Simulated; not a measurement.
Values for one crystal, relaxed and computed with plane-wave PAW PBEsol; other levels are named.

```yaml
volume_per_atom: 16.17 Å³
electronic_character: metallic (no gap)
Bulk modulus (Birch–Murnaghan fit): 82.5 GPa
Young's modulus: 86.8 GPa
Density of states at the Fermi level: 0.38 states/eV per atom (mean over ±0.08 eV)
Elastic constants (relaxed ions, GPa): C11 = 119, C12 = 64.1, C44 = 36.7
Poisson's ratio: 0.32
```

Task: Pick the material that matches.
(A) Yb, fcc (Cu type)
(B) Al, fcc (Cu type)
(C) Pb, fcc (Cu type)
(D) Ni, fcc (Cu type)

Result: B, Al, fcc (Cu type)

Space group Fm-3m (fcc (Cu type)). Symmetry was held in the PBEsol relaxation. As this level gives no gap, shear constants depend on the k-mesh and smearing (Fermi–Dirac, 0.1 eV here).

Potentials: the earlier of the program's two PAW sets. The files were generated under PBE; for other functionals the program regenerates the frozen cores, and for LDA and PBEsol the local potential too.
